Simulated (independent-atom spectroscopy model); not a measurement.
# Ion backscattering of Ba₂EuNbO₆

Material: Ba₂EuNbO₆, density 6.368 g/cm³ (from a DFT-relaxed cell). Simulated ion backscattering from a thin film (Rutherford cross sections with L'Ecuyer screening, mean atomic weights, no energy loss or resonances); ideal resolution, and atoms about as light as the ion give no peak.

Input settings:

```yaml
task: "rbs"
elements: ["Ba", "Eu", "Nb", "O"]
counts: [2, 1, 1, 6]
density: 6.368   # g/cm^3
ion: "He"
ion_energy: 1.5   # MeV
scattering_angle: 150   # deg
```

Conditions: 1.5 MeV ⁴He ions, scattering angle 150°.

```
energy (keV)  assignment  relative intensity  kinematic factor  cross section (b/sr)
         577           O                 5.5            0.3848                 0.151
        1277          Nb                26.9            0.8514                  4.39
        1345          Ba               100.0            0.8969                  8.17
        1360          Eu                63.1            0.9064                  10.3
```

Q: How do the shares of the listed intensity compare with the atomic fractions?

A: Ba: 51.1 % of the intensity, 20.0 % of the atoms; Eu: 32.3 % of the intensity, 10.0 % of the atoms; Nb: 13.7 % of the intensity, 10.0 % of the atoms; O: 2.8 % of the intensity, 60.0 % of the atoms. The Rutherford cross section grows roughly as Z².
